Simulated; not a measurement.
# Mg$_{3}$Sc: what symmetry allows forces and stress to be

```xyz
4
Lattice="4.5131 0.0000 0.0000 0.0000 4.5131 0.0000 0.0000 0.0000 4.5131" Properties=species:S:1:pos:R:3 pbc="T T T"
Mg    2.2566    2.2566    0.0000
Mg    2.2566    0.0000    2.2566
Mg    0.0000    2.2566    2.2566
Sc    0.0000    0.0900    0.0000
```

Theory: DFT PBEsol, scalar-relativistic, plane waves, PAW.

Plane waves to 420 eV, a k mesh through Γ of 8×8×8 on the computed 4-atom cell and Gaussian smearing (0.10 eV); no spin polarisation.

This distorted cell has space group P4mm, with 8 operations.

Without a calculation: in which directions can each atom feel a force?

A force must be left unchanged by every operation that keeps its atom in place, so it lies in the space that those operations leave fixed. Atoms that the group maps onto each other feel forces of one size.
```
atom site symmetry operations at the site equivalent to atom allowed force (Cartesian)
 Mg1           2mm.                       4                   1   along (0.00, 1.00, 0.00)
 Mg2            4mm                       8                   2   along (0.00, 1.00, 0.00)
 Mg3           2mm.                       4                   1   along (0.00, 1.00, 0.00)
 Sc4            4mm                       8                   4   along (0.00, 1.00, 0.00)
```

That leaves 3 independent force components of 12, tied by 1 condition that the forces sum to zero, so 2 remain. A relaxation in this cell that keeps the symmetry moves the atoms in these directions alone.

And the stress tensor?

It must be invariant under the point group, which leaves 2 independent components: yz, xz, xy vanish; xx = zz.

Do the computed values obey this?

Yes. Forces (eV/Å):
```
Mg1  0.000  0.180  0.000
Mg2  0.000  0.059  0.000
Mg3  0.000  0.180  0.000
Sc4  0.000 -0.419  0.000
```

Stress (GPa, compression positive, xx yy zz yz xz xy): -0.87 -0.88 -0.87 0.00 0.00 0.00. The program imposes the same operations on density, forces and stress, so this confirms the analysis and is no independent test of the calculation.

Spin polarisation was left out, and a magnetic state may lie lower.

Run time: the PBEsol single point behind this (4 atoms in its input) needed 25 s on one thread (processor not recorded). Launch command: `dft run input.yaml --threads 1 --pin off --max-ram 1331MiB --backend cpu --events-out ev --progress --plain --runs-dir out`. The program was a development build.
